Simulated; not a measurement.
CaHg (CsCl type)

```yaml
crystal:
  lattice:
    - [3.71834, 0.00000, 0.00000]
    - [0.00000, 3.71834, 0.00000]
    - [0.00000, 0.00000, 3.71834]
  atoms:
    - { symbol: Ca, position: [0.00000, 0.00000, 0.00000] }
    - { symbol: Hg, position: [0.50000, 0.50000, 0.50000] }
```

The slice is a {100} plane (indices of the conventional cell) through the point (0.000, 0.000, 0.000) (fractional), spanned by u = [100] and v = [010] in vectors of this cell: u (3.72 Å) and v (3.72 Å, at 90° to u). It covers one period; positions are fractions (u, v).

The numbers are results of PBEsol (plane waves to 420 eV, PAW, scalar-relativistic), not measurements. k mesh 13×13×13. Near the nuclei the fields are pseudised (PAW); where an atom keeps semicore shells as valence, they peak there. CaHg was relaxed with its symmetry unable to fall. Spin-orbit coupling is left out, though Hg is heavy. This structure of CaHg comes from the Materials Project and wasn't matched to a measured cell, so whether it has been observed is unchecked.

Three fields on this plane, each scaled to ten steps between its own extremes (0 low, 9 high; the total valence density on a logarithmic scale, the potential cut 8 eV below its top; x marks points blanked near nuclei; v = 0 in the bottom row):

Map A
```
|xxxxxx200121002xxxxx|
|xxxxx91002320019xxxx|
|xxxxx40013431004xxxx|
|xxxx6101355531016xxx|
|xx94101256665210149x|
|32100124677764210012|
|00001246777776421000|
|00013567777777653100|
|11235677766677765321|
|12345677766677765432|
|11235677766677765321|
|00013567777777653100|
|00001246777776421000|
|32100124677764210012|
|xx94101256665210149x|
|xxxx6101355531016xxx|
|xxxxx40013431004xxxx|
|xxxxx91002320019xxxx|
|xxxxxx200121002xxxxx|
|xxxxxx300111003xxxxx|
```

Map B
```
|xxxxxx620000026xxxxx|
|xxxxx95200000259xxxx|
|xxxxx74110001147xxxx|
|xxxx8521111111258xxx|
|xx97532222222223579x|
|66542222222222222456|
|22211222233322221122|
|00011222333332221100|
|00001223333333221000|
|00001223333333221000|
|00001223333333221000|
|00011222333332221100|
|22211222233322221122|
|66542222222222222456|
|xx97532222222223579x|
|xxxx8521111111258xxx|
|xxxxx74110001147xxxx|
|xxxxx95200000259xxxx|
|xxxxxx620000026xxxxx|
|xxxxxx620000026xxxxx|
```

Map C
```
|xxxxxx035676530xxxxx|
|xxxxx00467776400xxxx|
|xxxxx02567876520xxxx|
|xxxx0146788876410xxx|
|xx00135788988753100x|
|00024578899988754200|
|33456788999998876543|
|55667889999999887665|
|66778899999999988776|
|77788999999999998877|
|66778899999999988776|
|55667889999999887665|
|33456788999998876543|
|00024578899988754200|
|xx00135788988753100x|
|xxxx0146788876410xxx|
|xxxxx02567876520xxxx|
|xxxxx00467776400xxxx|
|xxxxxx035676530xxxxx|
|xxxxxx035676530xxxxx|
```

**Question.** Assign the maps to these fields: electron localisation function (ELF); valence electron density; electrostatic potential energy of an electron, from the cell's mean.

**Answer.** A is the electron localisation function (ELF); B is the valence electron density; C is the electrostatic potential energy of an electron, from the cell's mean.
